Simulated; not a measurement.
O3 on a (001) slab of MoS₂ (R3m (No. 160)), 3 planes, outer planes S (top) and S (bottom), 1 a cell of 34.4 Å², relaxed and still whole (its atoms last):

```xyz
15
Lattice="6.3059 0.0000 0.0000 -3.1529 5.4611 0.0000 0.0000 0.0000 23.3747" Properties=species:S:1:pos:R:3 pbc="T T T"
S     3.1529    1.8204    8.0000
S     1.5765    4.5509    8.0000
S     0.0000    1.8204    8.0000
S    -1.5765    4.5509    8.0000
Mo    1.5765    0.9101    9.5694
Mo   -0.0021    3.6400    9.5667
Mo    4.7296    0.9112    9.5716
Mo    3.1550    3.6396    9.5669
S     3.1520    1.8208   11.1390
S     1.5765    4.5473   11.1217
S     0.0010    1.8223   11.1375
S    -1.5772    4.5479   11.1356
O     3.5916   -0.3987   13.8906
O     4.7390   -0.7327   14.3539
O     5.7606   -0.1377   13.8576
```

Level of theory: DFT PBE+D3(BJ), scalar-relativistic, plane waves, PAW. Plane waves to 420 eV, a k mesh through Γ of 3×3×1 on the computed 15-atom cell and Gaussian smearing (0.05 eV); no spin polarisation. A dipole correction removes the field between periodic images along c.

It binds with 0.25 eV a molecule against the clean slab and the free molecule (no zero-point or thermal terms); its shortest contact is O–S 3.02 Å. Take first-order desorption with no barrier to adsorption, no reaction on the face and an assumed prefactor of 10^13 s⁻¹.

(1) How long does a molecule stay at 573 K?

(2) Where does its peak lie in a desorption experiment heated at 5 K/s?

(3) Is this physisorption or chemisorption?

Results:

(1) τ = ν⁻¹·exp(E/k_BT) with k_BT = 0.0494 eV: E/k_BT = 5.1, so τ ≈ 2×10^-11 s. At about one hit a site a second (10⁻⁶ mbar) the coverage is near τ × 1 s⁻¹, so a layer needs more than atmospheric pressure.

(2) The peak obeys E/(k_B·T_p²) = (ν/β)·exp(−E/k_BT_p). Solving gives T_p ≈ 98 K (E/k_BT_p = 29.5). An error of 0.1 eV in E moves it by about 39 K, and larger molecules have larger prefactors, which lowers it.

(3) The tightest contact, O–S 3.02 Å, is 1.77 times the sum of covalent radii, and deformation and lateral interaction add up to 0.00 eV; about 0.06 e cross the plane between them. This is physisorption.

Wall-clock times, where recorded: PBE+D3(BJ) single point (3 runs, 3 to 15 atoms), 2.8 to 15 s each on 4 threads; PBE+D3(BJ) cell relaxation (3 atoms), 31 s on one thread; PBE+D3(BJ) relaxation (4 runs, 3 to 15 atoms), 11 s to 11 min each on 4 threads. They ran on various Arm Neoverse and Intel Xeon processors. Launch command of the longest: `dft run input.yaml --threads 4 --pin off --max-ram 10240MiB --backend cpu --events-out ev --progress --plain --runs-dir out`. Each time covers all that its run computed. The hosts were shared, and the program was a development build.
